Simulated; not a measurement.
## Two runs on InF

The structure comes from a relaxation in the same program, started in the wurtzite type, and has space group P6_3mc. Whether it is a known phase or the ground state wasn't checked.

First run: DFT, PBE, PAW with the program's default frozen-core files, scalar-relativistic.

Command: `dft run input.yaml --threads 1 --pin off --max-ram 3072MiB --backend cpu --events-out ev --progress --plain --runs-dir out` The run took about 37 s on 1 thread of a shared machine.

```yaml
crystal:
  lattice:
    - [3.6442862491, 0.0, 0.0]
    - [-1.8221431245, 3.1560444704, 0.0]
    - [0.0, 0.0, 8.9050906643]
  atoms:
    - { symbol: In, position: [0.3333333333, 0.6666666667, 0.0088071711] }
    - { symbol: In, position: [0.6666666667, 0.3333333333, 0.5088071711] }
    - { symbol: F, position: [0.3333333333, 0.6666666667, 0.3671928289] }
    - { symbol: F, position: [0.6666666667, 0.3333333333, 0.8671928289] }
kpoints:
  mp_grid: { grid: [14, 14, 8] }
  band_path:
    path:
      - [0.0, 0.0, 0.0]
      - [0.5, 0.0, 0.0]
      - [0.3333333333, 0.3333333333, 0.0]
      - [0.0, 0.0, 0.0]
      - [0.0, 0.0, 0.5]
      - [0.5, 0.0, 0.5]
      - [0.3333333333, 0.3333333333, 0.5]
      - [0.0, 0.0, 0.5]
      - [0.5, 0.0, 0.5]
    npoints: 14
scf:
  occupations: { method: fermi_dirac, width: 0.05 }
hamiltonian:
  xc: pbe
  pseudopotentials: { kind: paw }
output:
  forces: true
  stress: true
  eigenvalues: true
  efg: { contact_densities: true }
  populations: true
  bader: true
  dos: { projected: true, de: 0.2, e_range: [-14, 8] }
  write_density: true
  write_potential: true
  elf: true
  volumetric_format: npy
```

Result: converged; pressure 0.01 GPa; gap on the k mesh 1.62 eV; 7 SCF iterations.

Spin–orbit coupling is left out, though it moves levels of the heavy atoms by tenths of an eV or more.

The input is then changed:

```diff
@@ -10,5 +10,5 @@
     - { symbol: F, position: [0.6666666667, 0.3333333333, 0.8671928289] }
 kpoints:
-  mp_grid: { grid: [14, 14, 8] }
+  mp_grid: { grid: [9, 9, 5] }
   band_path:
     path:
@@ -25,4 +25,5 @@
 scf:
   occupations: { method: fermi_dirac, width: 0.05 }
+  initial_density: { chi_scale: 0.0 }
 hamiltonian:
   xc: pbe
@@ -34,6 +35,4 @@
   efg: { contact_densities: true }
   populations: true
-  bader: true
-  dos: { projected: true, de: 0.2, e_range: [-14, 8] }
   write_density: true
   write_potential: true
```

**Question.** What does the second run give?

**Answer.** It converged; energy at zero smearing 0.0 meV/atom from the first run; pressure 0.01 GPa; gap on the k mesh 1.67 eV (the mesh can miss the band edges); 10 SCF iterations.

The results part of its log:

```
SCF 1 converged in 10 iterations: F = -12813.075291 eV  dr2 = 1.23e-8
  greatest PAW one-centre occupation: 0.985 electrons in one spin orbital (limit 2), on the In atom at site 1 (counted from 0), in its partial waves of l = 2
NSCF: frozen V_eff on 113 k-points
SCF converged after 10 iterations
Free energy (F): -12813.075291 eV
Harris-Foulkes:  -12813.075291 eV  (|F-HF|=3.79e-9)
Internal energy: -12813.075291 eV  (E = F + TS)
E sigma→0 (E₀):  -12813.075291 eV
Fermi energy:    4.661700 eV
--- Per-component energies (eV) ---
  E_band       = -262.182732
  E_kinetic    = 889.306373
  E_local      = -4208.609056  (includes V_loc(G=0)·N_el)
  E_nonlocal   = 879.198564
  E_hartree    = 1651.521348
  E_xc         = -590.915944
  E_vxc        = -402.762835  (∫ρ·V_xc dr)
  E_paw        = -8700.562455  (= ΣΔE_a)
  E_vpaw       = -722.365268  (= ΣTr[D̂ρ^β])
  E_aug_tail   = 0.004107  (compensation charges beyond the density's cutoff)
  E_ewald      = -2733.018229
  E_smearing   = -0.000000  (= −TS)
  E_closure    = -0.000000  (closes the sum)
  Σ components = -12813.075291   (vs F -12813.075291, Δ=0.00e0)
--- Forces (eV/Å), atoms counted from 1 ---
  atom   1  In     0.00000000    -0.00000000     0.00034869
  atom   2  In    -0.00000000     0.00000000     0.00034869
  atom   3  F     -0.00000000     0.00000000    -0.00035730
  atom   4  F      0.00000000    -0.00000000    -0.00035730
  max |Σ_I F_I| component: 1.72e-5 eV/Å
--- Stress (GPa, compression-positive) ---
       -0.002112      -0.000000       0.000000
       -0.000000      -0.002112      -0.000000
        0.000000      -0.000000       0.029170
  P = ⅓ Tr σ = 0.0083 GPa (0.083 kbar)
--- PAW observables at the nuclei: V_zz in 10²¹ V/m², potentials from the cell's mean, atoms counted from 1 ---
  atom   1  In V_zz =    +0.207131   η = 0.0000   by run symmetry: allowed
            electrostatic potential = -7933.420539 V   contact ρ = 1133131.997871 e/Å³
  atom   2  In V_zz =    +0.207131   η = 0.0000   by run symmetry: allowed
            electrostatic potential = -7933.420539 V   contact ρ = 1133131.997871 e/Å³
  atom   3  F  V_zz =    -2.335883   η = 0.0000   by run symmetry: allowed
            electrostatic potential = -736.711226 V   contact ρ = 3129.709207 e/Å³
  atom   4  F  V_zz =    -2.335883   η = 0.0000   by run symmetry: allowed
            electrostatic potential = -736.711226 V   contact ρ = 3129.709207 e/Å³
--- Band table (eV; the first three rows and the last of 36) ---
  k-point 0: bands = ["-18.5130", "-18.5072", "-9.7122", "-9.7122", "-9.7116", "-9.7116", "-9.6982", "-9.6771", "-9.5945", "-9.5945", "-9.5912", "-9.5912", "-1.9375", "-1.3341", "0.2099", "0.2099", "0.2338", "0.2338", "0.7110", "2.0801", "5.4535", "7.9158", "11.7642", "12.5902"]
  k-point 1: bands = ["-18.5125", "-18.5078", "-9.7121", "-9.7121", "-9.7117", "-9.7117", "-9.6962", "-9.6791", "-9.5942", "-9.5942", "-9.5915", "-9.5915", "-1.8926", "-1.4118", "0.2122", "0.2122", "0.2315", "0.2315", "0.8414", "1.9297", "5.6667", "7.5953", "12.2210", "12.5991"]
  k-point 2: bands = ["-18.5110", "-18.5092", "-9.7120", "-9.7120", "-9.7118", "-9.7118", "-9.6910", "-9.6845", "-9.5934", "-9.5934", "-9.5923", "-9.5923", "-1.7663", "-1.5867", "0.2184", "0.2184", "0.2255", "0.2255", "1.1684", "1.5736", "6.2100", "6.9154", "12.6231", "12.6231"]
  k-point 35: bands = ["-18.4521", "-18.4521", "-9.6634", "-9.6604", "-9.6326", "-9.6326", "-9.6267", "-9.6265", "-9.5827", "-9.5827", "-9.5404", "-9.5404", "-1.2075", "-1.2075", "-0.5132", "-0.4770", "-0.1170", "-0.1170", "3.7675", "3.7675", "6.3261", "6.3519", "7.2328", "7.2328"]
--- Löwdin populations: 4 sites ---
  site symbol       q [e]
     0     In     12.4617
     1     In     12.4617
     2      F      7.4979
     3      F      7.4979
  spilling = 0.002022 (of n_electrons = 40.000000)
```
